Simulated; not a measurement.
An input:

Input:
```yaml
crystal:
  lattice:
    - [3.6805962559, 0.0, 0.0]
    - [-1.8402981279, 3.1874898587, 0.0]
    - [0.0, 0.0, 46.0]
  periodic: [true, true, false]
  atoms:
    - { symbol: As, position: [0.3333333333, 0.6666666667, 0.3917423738] }
    - { symbol: Si, position: [0.6666666667, 0.3333333333, 0.4153513158] }
    - { symbol: As, position: [0.6666666667, 0.3333333333, 0.4663635636] }
    - { symbol: Nb, position: [0.0, 0.0, 0.5] }
    - { symbol: As, position: [0.6666666667, 0.3333333333, 0.5336364364] }
    - { symbol: Si, position: [0.6666666667, 0.3333333333, 0.5846486842] }
    - { symbol: As, position: [0.3333333333, 0.6666666667, 0.6082576262] }
kpoints:
  mp_grid: { grid: [18, 18, 1] }
basis: { xc_grid: 2 }
hamiltonian:
  xc: pbe
  pseudopotentials: { kind: paw }
scf:
  occupations: { method: gaussian, width: 0.05 }
relax:
  f_tol: 0.002
  max_steps: 80
  cell: { stress_2d_tol: 0.01 }
output:
  eigenvalues: true
```

Problem. How many symmetry operations and irreducible k-points will the run report?

Solution. 12 operations, 37 of 324 k-points.

Problem. With a cutoff of 420 eV, how many plane waves at Γ?

Solution. 10545.

It took about 7 core-minutes (a rough figure) on shared server cores.

Space group P-6m2 (MA2Z4 (prismatic core, outer Z over the empty site)-type). The layer was typed in or built on a layer type; whether it exists free-standing was not checked. Symmetry was held in the PBE relaxation; its stability against distortions is not shown here. The run is not spin-polarised.

Potentials: the later of the program's two PAW sets.

The program is a plane-wave DFT code.
